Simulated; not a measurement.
A starting guess for Mo3Ir:

```
CELL_PARAMETERS angstrom
      3.89813     0.00000     0.00000
      0.00000     3.89813     0.00000
      0.00000     0.00000     3.89813
ATOMIC_POSITIONS crystal
  Mo 0.00000 0.50000 0.50000
  Mo 0.50000 0.50000 0.00000
  Mo 0.50000 0.00000 0.50000
  Ir 0.00000 0.00000 0.00000
```

**Question.** What pressure does DFT-PBE with PAW potentials find here?

**Answer.** 13.0 GPa.

**Question.** Cell and atoms are relaxed under the start's symmetry. What changes?

**Answer.** The volume grows by 4.4 % and the energy changes by -25 meV/atom; space group Pm-3m. Structure at the end of this first relaxation, on a coarse k-mesh:
```
CELL_PARAMETERS angstrom
      3.95413     0.00000     0.00000
      0.00000     3.95413     0.00000
      0.00000     0.00000     3.95413
ATOMIC_POSITIONS crystal
  Mo 0.00000 0.50000 0.50000
  Mo 0.50000 0.50000 0.00000
  Mo 0.50000 0.00000 0.50000
  Ir 0.00000 0.00000 0.00000
```

A made-up cell: these elements were put on the sites of a structure type; neither database checked (COD, Materials Project) lists it. Its standing as an ambient phase is unchecked. Symmetry was held in the PBE relaxation; its stability against distortions is not shown here. No spin polarisation was allowed. Scalar-relativistic: spin–orbit coupling is off unless named, which matters more the heavier the elements.

Potentials: the earlier of the program's two PAW sets.
